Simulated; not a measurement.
**CmP₃ (AuCu3-type structure)**

Computed with an electronic-structure code (plane waves, PAW, 420 eV cutoff): PBE+U (U_eff = 4 eV on Cm 5f), scalar-relativistic, collinear spin, Γ-centred 8×8×8 mesh, 0.05 eV Gaussian smearing. The datasets are the program's generated set soft_2.

```
Cm P
1.0
     4.18891    0.00000    0.00000
     0.00000    4.18891    0.00000
     0.00000    0.00000    4.18891
Cm P
1 3
Direct
  0.00000 0.00000 0.00000
  0.00000 0.50000 0.50000
  0.50000 0.50000 0.00000
  0.50000 0.00000 0.50000
```

This is a trial structure made by placing the elements on a prototype's sites, so it needn't be the stable form.

The geometry is fixed. Moments are started on Cm in several ways. q is the propagation vector of an order in a doubled cell, in units of this cell's reciprocal vectors; doubled cells take an equivalent mesh or are counted from a ferromagnetic run in the same cell, unless said otherwise. Energies count from the first row, the state in which the cell was relaxed.

The starts:
- ferromagnetic
- no spin polarisation
- antiparallel, q = (0, 0, 1/2)
- antiparallel, q = (0, 1/2, 1/2)
- antiparallel, q = (1/2, 1/2, 1/2)

Which start ends lowest?

Lowest: ferromagnetic.

| start | largest typed moment (μB) | ΔE (meV/atom) | gap on the mesh (eV) | P (GPa) | final spin moments (μB) |
| --- | --- | --- | --- | --- | --- |
| ferromagnetic | 7.39* | 0.0 | metal | -0.1 | Cm 6.72; P -0.08 |
| no spin polarisation | 0.00 | 1596.2 | metal | -4.0 | none |
| antiparallel, q = (0, 0, 1/2) | 7.00* | 7.9 | metal | 0.3 | Cm 6.75, -6.75; P -0.06, 0.06 |
| antiparallel, q = (0, 1/2, 1/2) | 7.00* | 3.0 | metal | 0.2 | Cm 6.75, -6.75 |
| antiparallel, q = (1/2, 1/2, 1/2) | 7.00* | 3.5 | metal | 0.0 | Cm 6.71, -6.71 |

A star marks runs that didn't start from the typed moments alone: they went on from the state of an earlier run.

The next distinct energy lies only 3.0 meV/atom above the lowest at one geometry; relaxing each state, or a finer mesh, could change the order.

The program noted a lower state or an instability beside: antiparallel, q = (0, 0, 1/2); antiparallel, q = (1/2, 1/2, 1/2). The lower rows of the table may be what it saw.

The row without spin polarisation prices the pairing of the open shell's electrons, in one of several fillings that the shell can take under U, not a magnetic ordering energy.

Only orders that fit these small cells were tried, so the real crystal's order may be another.

Spin–orbit coupling, which matters for such heavy elements, is left out. The run wasn't fully tested for a lower electronic state. Site moments are of spin, integrated over atomic spheres.

Run times: 7 of the runs behind this (inputs of 4 to 8 atoms) took 9.3 to 39 s of wall time each (median 21 s), on 2 threads (processor not recorded). The program was a development build.
